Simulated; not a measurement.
Property card for LiNbO₂

LiNbO2:
```yaml
crystal:
  lattice:
    - [2.89208, 0.00000, 0.00000]
    - [-1.44604, 2.50461, 0.00000]
    - [0.00000, 0.00000, 10.39264]
  atoms:
    - { symbol: Li, position: [0.00000, 0.00000, 0.00000] }
    - { symbol: Li, position: [0.00000, 0.00000, 0.50000] }
    - { symbol: Nb, position: [0.33333, 0.66667, 0.75000] }
    - { symbol: Nb, position: [0.66667, 0.33333, 0.25000] }
    - { symbol: O, position: [0.33333, 0.66667, 0.12338] }
    - { symbol: O, position: [0.66667, 0.33333, 0.87662] }
    - { symbol: O, position: [0.66667, 0.33333, 0.62338] }
    - { symbol: O, position: [0.33333, 0.66667, 0.37662] }
```

Space group P6_3/mmc (No. 194); conventional cell a = b = 2.8921 Å, c = 10.3926 Å, α = β = 90.00°, γ = 120.00°.

Method: the unnamed program at the PBEsol level (PAW). Structure relaxed to zero pressure with the same functional. Other levels are named where they apply.

Cell and energy:

```json
{
 "volume_per_atom": "9.41 Å³",
 "density": "5.82 g/cm³",
 "Formation energy from the elements (no fitted shifts)": "-2.46 eV/atom"
}
```

Electronic structure:

```json
{
 "band_gap": "1.66 eV (direct)",
 "valence_band_maximum": "at Γ",
 "conduction_band_minimum": "at Γ",
 "Electron effective mass, band 1 of 2 at the edge": "2.9 along x, 6.3 along z (mₑ)",
 "Electron effective mass, band 2 of 2 at the edge": "0.77 along x, 6.3 along z (mₑ)",
 "Electron effective mass with spin–orbit coupling": "1.1, 1.1, 6.3 mₑ (principal values)",
 "hole_effective_mass": "0.48, 0.48, 2.0 mₑ (principal values)",
 "Hole effective mass with spin–orbit coupling": "0.48, 0.48, 2.0 mₑ (principal values)",
 "HSE06 gap on the PBEsol cell": "2.44 eV",
 "Gap with spin–orbit coupling": "1.61 eV"
}
```

Mechanics:

```json
{
  "Bulk modulus (Birch–Murnaghan fit)": "155 GPa",
  "Pressure derivative B′": "4.5",
  "Elastic constants (relaxed ions, GPa)": "C11 = 444, C12 = 120, C13 = 43.5, C33 = 253, C44 = 62.2",
  "mechanical_stability": "stable (all eigenvalues of C positive)",
  "hill_bulk_and_shear_moduli": "164 and 108 GPa",
  "Young's modulus": "266 GPa",
  "Poisson's ratio": "0.23",
  "debye_temperature_from_the_elastic_constants": "673 K"
}
```

Dielectric response:

```json
{
  "Electronic dielectric constant ε∞ (DFPT)": "10.9 (xx = yy), 3.86 (zz)",
  "Born charges (a third of the trace)": "Li +1.32, Nb +2.15, O -1.74 e"
}
```

The first step of the workflow began from a Materials Project structure, measured or hypothetical; the Crystallography Open Database files this formula in space group No. 194, but the cells were not matched. Its standing as an ambient phase is unchecked. The cell was relaxed with PBEsol under the symmetry of its start; whether a distortion lowers the energy is not shown. No spin polarisation was allowed. The references are the lowest solids computed at this level, not always the standard phases (solids in place of the gases). Spin–orbit coupling is left out wherever it is not named.

Potentials: the later of the program's two PAW sets.
